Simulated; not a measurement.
Formation energies at 0 K from plane-wave PAW r²SCAN, against the elements in the same set-up, with no fitted corrections:

| phase | ΔH_f (eV/atom) |
|---|---|
| IrRh, R-3m (Ir on 3a, Rh on 3b) | -0.023 |
| Ir3Rh, I4/mmm (Ir on 4d, Ir on 2b, Rh on 2a) | -0.018 |

**Question.** Is IrRh3, I4/mmm (Ir on 2a, Rh on 4d, Rh on 2b) stable against these phases and the elements? Estimate its formation energy too.

**Answer.** Its ΔH_f is -0.018 eV/atom. The lowest competing mixture is 0.50 IrRh + 0.50 Rh (fractions of atoms) at -0.011 eV/atom, so it lies 7 meV/atom below it and is stable within this set. The full set behind this holds at least three quarters of the ordered compounds of these elements in the selection from the Crystallography Open Database that was checked; others could change the result.

Standing as an ambient phase not checked: IrRh3, I4/mmm (Ir on 2a, Rh on 4d, Rh on 2b); IrRh, R-3m (Ir on 3a, Rh on 3b); Ir3Rh, I4/mmm (Ir on 4d, Ir on 2b, Rh on 2a). Perhaps ordered models of mixed-site phases: IrRh, R-3m (Ir on 3a, Rh on 3b). All cells were relaxed under the symmetry of their starts (and spin orders); stability against distortions was not tested throughout. Rows with no word on spin ran without spin polarisation. Scalar-relativistic: spin–orbit coupling is off unless named, which matters more the heavier the elements.

Potentials: the later of the program's two PAW sets.

Formation energies count from the lowest solids of the elements computed at the same level, not from gases.
